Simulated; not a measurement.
With the unnamed program at the PBE level (PAW), In₃Ru in the tetragonal phase (P4_2/mnm; In on 8j, In on 4c, Ru on 4f) relaxes to a = 7.087 Å, c = 7.365 Å. Against the elements it lies at -14 kJ/mol of atoms, with no fitted shifts.

The Kohn–Sham gap is 0.24 eV (indirect). The valence maximum lies on the A–Z line, 12 % of the way from A and the conduction minimum on the Γ–Z line, 77 % of the way from Γ (2 equivalent valleys).

The workflow started from a Materials Project entry (that database holds measured and hypothetical structures alike); the Crystallography Open Database copy checked does not list it. Whether it is the stable phase at ambient conditions was not checked. The PBE relaxation kept the symmetry of its start; whether a distortion lowers the energy is not shown. No spin polarisation was allowed. The references are the lowest solids computed at this level, not always the standard phases. Scalar-relativistic: spin–orbit coupling is off unless named, which matters more the heavier the elements.

Potentials: the earlier of the program's two PAW sets.
